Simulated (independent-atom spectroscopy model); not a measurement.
**Electron backscattering and penetration of Zn₃S₂O₉**

Material: Zn₃S₂O₉, density 3.897 g/cm³ (from a DFT-relaxed cell). Monte Carlo simulation with 6000 electron tracks, free-atom Dirac elastic cross sections and the Joy-Luo stopping power; no straggling, secondaries or channelling.

Input settings:

```yaml
task: "sem"
elements: ["Zn", "S", "O"]
counts: [3, 2, 9]
density: 3.897   # g/cm^3
beam_energy: [3, 20, 50]   # keV
tilt: 45   # deg
```

Beam tilt 45° from the normal.

| beam (keV) | backscatter coefficient | mean exit energy / beam energy | depth holding 99 % of tracks (nm) | median deposition depth (nm) | radius holding 90 % of exits (nm) |
| --- | --- | --- | --- | --- | --- |
| 3 | 0.31 | 0.68 | 93 | 27 | 59 |
| 20 | 0.33 | 0.69 | 2100 | 620 | 1400 |
| 50 | 0.32 | 0.70 | 10000 | 3100 | 6900 |

Run: 1.7 s of CPU time on 1 thread of Intel(R) Xeon(R) Processor @ 2.60GHz (shared host), peak memory 0.87 GiB.
